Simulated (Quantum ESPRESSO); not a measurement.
```cif
data_AlGaN2
_chemical_formula_sum 'N2 Al1 Ga1'
_space_group_name_H-M_alt 'P-4m2'
_space_group_IT_number 115
_space_group_name_Hall 'P -4 -2'
_cell_length_a 3.14297
_cell_length_b 3.14297
_cell_length_c 4.42389
_cell_angle_alpha 90.000
_cell_angle_beta 90.000
_cell_angle_gamma 90.000
loop_
_atom_site_label
_atom_site_type_symbol
_atom_site_symmetry_multiplicity
_atom_site_Wyckoff_symbol
_atom_site_fract_x
_atom_site_fract_y
_atom_site_fract_z
_atom_site_occupancy
N1 N 2 g 0.00000 0.50000 0.26045 1
Al1 Al 1 c 0.50000 0.50000 0.50000 1
Ga1 Ga 1 a 0.00000 0.00000 0.00000 1
```

Cell and atoms were relaxed with PBEsol from Materials Project entry mp-1008556, within its symmetry.

What does norm-conserving PBE (stringent potentials; Quantum ESPRESSO, 114 Ry, scalar-relativistic) give for the electronic structure near the Fermi level?

The PBE gap is direct, 2.85 eV at Γ. Spin-orbit splittings are left out.

The structure is a Materials Project entry; no match was found in the copy of COD used, and its stability was not checked.
